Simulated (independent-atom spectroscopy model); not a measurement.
Simulated for a thin foil from relativistic binary-encounter-Bethe cross sections with tabulated yields, Coster-Kronig feeding and branching; no absorption or detector response. Only a fixed set of main lines is modelled (Kα, Kβ; from Sc Lℓ, Lη, Lα, Lβ1-4,6,15, Lγ1-3; from Gd Mα and Mβ, which are rough), and Siegbahn partners within 80 eV are merged at their weighted mean. Lines under 0.5 % are left out. Conditions: 120 keV beam, spectrum up to 20 keV.

Problem. Which composition gives this spectrum?

```
energy (keV)  relative intensity
       2.121                86.4
       2.203                46.3
       2.622                53.3
       2.816                 4.3
       3.335                 3.8
       3.606                 1.3
       3.768               100.0
       4.029                45.0
       4.101                18.4
       4.173                0.79
       4.302                13.3
       4.572                 6.1
       4.829                 3.8
       8.494                 2.6
       9.628                 5.2
       9.713                46.2
      11.160                0.63
      11.205                 2.3
      11.443                18.0
      11.583                 9.6
      11.610                 2.7
      13.382                 3.6
      13.709                0.58
      13.807                0.73
```

In this model the signal per atom, relative to the largest, is 1.00 for the peak at 2.121, 0.617 for the peak at 2.622, 0.579 for the peak at 3.768.

A. TeAuCl₇
B. Te₂Au₃Cl
C. Te₂AuCl
D. Te₂Au₂Cl

Solution. C. Assignments: 2.121 Au Mα1,2, 2.203 Au Mβ, 2.622 Cl Kα1,2, 2.816 Cl Kβ1,3, 3.335 Te Lℓ, 3.606 Te Lη, 3.768 Te Lα1,2, 4.029 Te Lβ1, 4.101 Te Lβ3,4, 4.173 Te Lβ6, 4.302 Te Lβ2,15, 4.572 Te Lγ1, 4.829 Te Lγ2,3, 8.494 Au Lℓ, 9.628 Au Lα2, 9.713 Au Lα1, 11.160 Au Lβ6, 11.205 Au Lβ4, 11.443 Au Lβ1, 11.583 Au Lβ2,15, 11.610 Au Lβ3, 13.382 Au Lγ1, 13.709 Au Lγ2, 13.807 Au Lγ3. Intensity over signal per atom gives Au 86.4/1.00 ≈ 86, Cl 53.3/0.617 ≈ 86, Te 100.0/0.579 ≈ 170, in the ratio 1 : 1 : 2.
